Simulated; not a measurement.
Pt2Rh, settings compared

The command:

```bash
dft run input.yaml --threads 1 --pin off --max-ram 2560MiB --backend cpu --events-out ev --progress --plain --runs-dir out
```

Input:

```yaml
crystal:
  lattice:
    - [0.0, 3.40436165, 3.40436165]
    - [3.40436165, 0.0, 3.40436165]
    - [3.40436165, 3.40436165, 0.0]
  atoms:
    - { symbol: Pt, position: [0.625, 0.625, 0.625] }
    - { symbol: Pt, position: [0.125, 0.625, 0.625] }
    - { symbol: Pt, position: [0.625, 0.625, 0.125] }
    - { symbol: Pt, position: [0.625, 0.125, 0.625] }
    - { symbol: Rh, position: [0.0, 0.0, 0.0] }
    - { symbol: Rh, position: [0.25, 0.25, 0.25] }
  symmetry: { tolerance: 0.0003 }
kpoints:
  mp_grid: { grid: [5, 5, 5], shift: [0, 0, 0] }
magnetization:
  spin_polarized: false
scf:
  occupations: { method: fermi_dirac }
hamiltonian:
  pseudopotentials: { kind: paw }
  xc: r2scan
basis:
  ecutwfc: 500
output:
  forces: true
  stress: true
  eigenvalues: true
  write_density: true
  write_potential: true
  elf: true
  volumetric_format: npy
```

Origin of the cell: a known structure type with other elements, at an estimated volume, so it need not be a known compound.

The smearing width isn't typed, so it takes its default of 0.1 eV.

Output of this run (shortened):

```
Pseudopotentials: kind: paw
Pseudopotential: Pt, paw, valence charge 18, recommended cutoff 500 eV (meta_gga), Pt.paw
Pseudopotential: Rh, paw, valence charge 17, recommended cutoff 500 eV (meta_gga), Rh.paw
Functional definition: r2SCAN
  exchange = r2scan_x(k0 = k0, k1 = k1, a1 = a1)
  correlation = r2scan_c
Crystal: 6 atoms, lattice volume = 78.911 Å³
Basis set: ecut = 500 eV, 1989 PW (Γ), exchange–correlation on 144×144×144 points (64 copies of the dense FFT grid, shifted against one another)
Bands: 64, of which v1, the nominal top of the filled ones, is band 53 counted from 1 (52 counted from 0)
Symmetry: 48 space group operations
Space group: Fd-3m (ITA 227), of the structure as read, at distance tolerance 1.3e-3 Å
[… 7 lines left out …]
Initial density: superposition of atomic densities (neutral atoms: chi_scale 0, normalization atom), corrected by the library's trained network
Functional: x = r2scan, c = r2scan; τ floored in thin density (d = 2e-4 eV/Å³)
SCF iter   1: F=—  HF=-62971.898616 eV  Δρ=1.52e-2  dr2=1.06e-1  dr2_τ=1.92e-1  defer=14
SCF iter   2: F=—  HF=-62971.946427 eV  Δρ=8.75e-3  dr2=3.08e-2  dr2_τ=4.23e-3  defer=23
SCF iter   3: F=—  HF=-62971.950012 eV  Δρ=1.29e-3  dr2=1.12e-3  dr2_τ=2.54e-4  defer=23
SCF iter   4: F=—  HF=-62971.950314 eV  Δρ=9.65e-4  dr2=9.96e-4  dr2_τ=1.35e-4  defer=23
SCF iter   5: F=—  HF=-62971.950254 eV  Δρ=2.41e-4  dr2=6.50e-5  dr2_τ=5.42e-6  defer=23
SCF iter   6: F=—  HF=-62971.950253 eV  Δρ=7.00e-5  dr2=1.80e-6  dr2_τ=3.02e-7  defer=23
SCF iter   7: F=—  HF=-62971.950255 eV  Δρ=1.63e-5  dr2=1.55e-7  dr2_τ=1.04e-8  defer=23
SCF iter   8: F=-62971.950255 eV  HF=-62971.950255 eV  Δρ=7.46e-6  dr2=3.98e-8  dr2_τ=2.84e-9
SCF 1 converged in 8 iterations: F = -62971.950255 eV  dr2 = 3.98e-8
SCF converged after 8 iterations
Free energy (F): -62971.950255 eV
Harris-Foulkes:  -62971.950255 eV  (|F-HF|=6.82e-9)
Internal energy: -62971.615957 eV  (E = F + TS)
E sigma→0 (E₀):  -62971.783106 eV
Entropy (-TS):   -0.334298 eV (-55.716 meV/atom)
Fermi energy:    26.286470 eV
--- Per-component energies (eV) ---
  E_band       = -493.215582
  E_kinetic    = 3751.667333
  E_local      = -8602.540396  (includes V_loc(G=0)·N_el)
  E_nonlocal   = 1528.432981
  E_hartree    = 3228.635930
  E_xc         = -1450.472962
  E_vxc        = -2001.929072  (∫ρ·V_xc dr)
  E_paw        = -45137.871750  (= ΣΔE_a)
  E_vpaw       = -1755.871897  (= ΣTr[D̂ρ^β])
  E_aug_tail   = 0.001853  (compensation charges beyond the density's cutoff)
  E_vtau       = 129.741389  (kinetic-family band-sum trace: ∫τ·v_τ [+ j·A + Jᵃ·Aᵃ] dr)
  E_ewald      = -16287.803049
  E_core_change = -1.665897  (= ΣΔE_core)
  E_smearing   = -0.334298  (= −TS)
  Σ components = -62971.950255   (vs F -62971.950255, Δ=0.00e0)
--- Forces (eV/Å), atoms counted from 1 ---
  atom   1  Pt     0.000000    -0.000000    -0.000000
  atom   2  Pt     0.000000    -0.000000    -0.000000
  atom   3  Pt     0.000000     0.000000     0.000000
  atom   4  Pt     0.000000    -0.000000     0.000000
  atom   5  Rh     0.000000     0.000000     0.000000
  atom   6  Rh     0.000000     0.000000     0.000000
  max |Σ_I F_I| component: 5.78e-19 eV/Å
--- Stress (GPa, compression-positive) ---
       77.323601       0.000000       0.000000
        0.000000      77.323601      -0.000000
       -0.000000      -0.000000      77.323601
  P = ⅓ Tr σ = 77.3236 GPa (773.236 kbar)
```

The same input was run again with these changes:

1. `hamiltonian.xc` r2scan → lda
2. `hamiltonian.hubbard` default → { sites: [{ species: Rh, l: d, u_eff: 8.0 }], double_counting: fll }
3. `kpoints.mp_grid.shift` [0, 0, 0] → [0.5, 0.5, 0.5]; `crystal.symmetry` { tolerance: 0.0003 } → { detect: false }; `hamiltonian.hubbard` default → { sites: [{ species: Rh, l: d, u_eff: 1.0 }], double_counting: fll }
4. `basis.ecutrho_ratio` default → 8

```
 run        end  SCF iterations  P (GPa)  max force component (eV/Å)  moment (μB)  ΔE(σ→0) (meV/atom)
base  converged               8    77.32                       0.000            –                   0
   1  converged               6    64.02                       0.000            –                   –
   2  converged              10    74.84                       0.000            –                   –
   3  converged              11    76.87                       0.040            –                   –
   4  converged               8    77.32                       0.000            –                0.01
```

Energies are compared only where functional, datasets, charge and starting cell are the same.

Caveats of the base run: no moments, though an odd count or open d shells may carry them; no spin-orbit coupling, though heavy elements are present; the given cell is far from equilibrium, with atoms too close or a volume far off; the k mesh is coarse if the cell is a metal.

The base run took 6.5 s on 1 thread of Intel(R) Xeon(R) Platinum 8488C (Sapphire Rapids) (shared host), peak memory 0.63 GiB, from the program's own first density.
